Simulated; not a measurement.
ZrO2:
```
ZrO2
1.0
    0.00000     2.54470     2.54470
    2.54470     0.00000     2.54470
    2.54470     2.54470     0.00000
Zr O
1 2
Cartesian
  0.00000   0.00000   0.00000
  1.27235   1.27235   1.27235
  3.81705   3.81705   3.81705
```

Relaxed with r²SCAN.

Problem. Give charges and volumes of the independent atoms from Bader basins, r²SCAN (plane waves, PAW).

Solution. 

```
atom  Bader charge (e)  Bader volume (Å³)
----  ----------------  -----------------
Zr1              +2.72                9.7
O2               -1.36               11.6
```

Space group Fm-3m (fluorite). This is a known high-temperature phase of the composition, computed here at zero pressure and temperature. Symmetry was held in the r²SCAN relaxation; whether a distortion lowers the energy is not shown. The run is not spin-polarised.

Potentials: the later of the program's two PAW sets.
